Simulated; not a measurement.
# Sc as a free-standing sheet: computed properties

Sc:
```
CELL_PARAMETERS angstrom
      3.14545     0.00000     0.00000
     -1.57273     2.72404     0.00000
      0.00000     0.00000    26.00000
ATOMIC_POSITIONS crystal
  Sc 0.00000 0.00000 0.50000
```
The run is spin-polarised; directions of the spins, atom by atom: ↑.
The layer is periodic in x and y and isolated along z.

Method: r²SCAN+D4 in a plane-wave PAW code. Lattice and atoms are relaxed at this level; other levels are named.

**Structure**

```yaml
In-plane lattice: a = 3.145 Å
distance_between_the_outermost_nuclei: 0.00 Å
```

**Electronic structure**

```yaml
electronic_character: metallic
work_function: 3.80 eV
```

**Magnetism**

```yaml
magnetic_order: ferromagnetic
net_moment: 1.15 μB per atom
```

Space group P6/mmm (flat triangular-type). The layer was typed in or built on a layer type; whether it exists free-standing was not checked. It is flat by the symmetry kept. The cell was relaxed with r²SCAN+D4 under the symmetry of its start; whether a distortion lowers the energy is not shown. The final state is ferromagnetic, chosen from 2 collinear starts compared on coarse meshes (ties went to the first, and starts can fall back to one state), not a proven ground state. Other orbital occupations within this spin state were not tried. The pairwise dispersion correction was not fitted to metals.

Potentials: the later of the program's two PAW sets.
